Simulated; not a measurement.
A starting guess for TaAg:

```
CELL_PARAMETERS angstrom
      1.63452    -4.97009     0.00000
      1.63452     4.97009     0.00000
      0.00000     0.00000     4.10231
ATOMIC_POSITIONS crystal
  Ta 0.63900 0.36100 0.25000
  Ag 0.91800 0.08200 0.25000
  Ta 0.36100 0.63900 0.75000
  Ag 0.08200 0.91800 0.75000
```

Problem. What pressure and largest force component does plane-wave PAW r²SCAN find here?

Solution. 18.4 GPa and 2.32 eV/Å.

Problem. Cell and atoms are relaxed under the start's symmetry. What changes?

Solution. The volume grows by 4.8 % and the energy changes by -621 meV/atom; space group Cmcm. Structure at the end of this first relaxation, on a coarse k-mesh:
```
CELL_PARAMETERS angstrom
      1.34099    -5.74746     0.00000
      1.34099     5.74746     0.00000
      0.00000     0.00000     4.53020
ATOMIC_POSITIONS crystal
  Ta 0.68240 0.31760 0.25000
  Ag 0.93666 0.06334 0.25000
  Ta 0.31760 0.68240 0.75000
  Ag 0.06334 0.93666 0.75000
```

The start of the workflow was typed in or built on a structure type; neither database checked (COD, Materials Project) lists it. Its standing as an ambient phase is unchecked. Symmetry was held in the r²SCAN relaxation; whether a distortion lowers the energy is not shown. The run is not spin-polarised. Its formation energy is positive at this level, so the cell may be metastable or incomplete. Scalar-relativistic: spin–orbit coupling is off unless named, which matters more the heavier the elements.

Potentials: the later of the program's two PAW sets.
